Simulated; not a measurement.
The relaxed structure here is a generated cell of P: the first start was made by placing the elements on the sites of a structure type, and the end was not matched to a known phase here, so it may be hypothetical. Known forms of P include space group No. 64.

The end point of a relaxation of P. Space group I4/mmm (No. 139). Method: r2SCAN (plane waves to 500 eV, PAW, scalar-relativistic).

Space group I4/mmm (No. 139); a = b = 3.481 Å, c = 4.948 Å, α = β = γ = 90.00°

| atom | site | symmetry | x | y | z |
|---|---|---|---|---|---|
| P | 4e | 4mm | 0.0000 | 0.0000 | 0.2276 |
(The calculation used a cell of 2 atoms; values per cell refer to that cell.)

| Property | Value |
|---|---|
| Volume per atom | 14.99 Å³ |
| Density | 3.43 g/cm³ |
| Band gap | zero (metallic) |
| Density of states at the Fermi level | about 0.31 states/eV/atom (0.05 eV Fermi–Dirac broadening, 19×19×19 k-mesh) |
| Shortest distances | P–P 2.25 Å |
| k-mesh | 19×19×19 |

Band energies at high-symmetry points (eV from the Fermi level; labels of this space group; no spin-orbit coupling), from −5 eV up to 1.4 eV:

```json
[
 {"point": "Γ", "energies": "-2.99 -2.51 -2.51 -2.04"},
 {"point": "X", "energies": "0.71"},
 {"point": "P", "energies": "-1.09"},
 {"point": "N", "energies": "-2.92 -2.02 -1.20 -0.34 0.92"},
 {"point": "M", "energies": "1.19"},
 {"point": "S", "energies": "-4.97 -3.52"},
 {"point": "S0", "energies": "-4.97 -3.52"},
 {"point": "R", "energies": "0.19 0.37"}
]
```

No spin polarisation in the result.

The run could not lose the symmetry of its start: the end is stationary, and may be a saddle point rather than a minimum.

It was reached from a disturbed copy of a Pm-3m (No. 221) cell (simple cubic type), against which it lies -0.03 eV/atom.
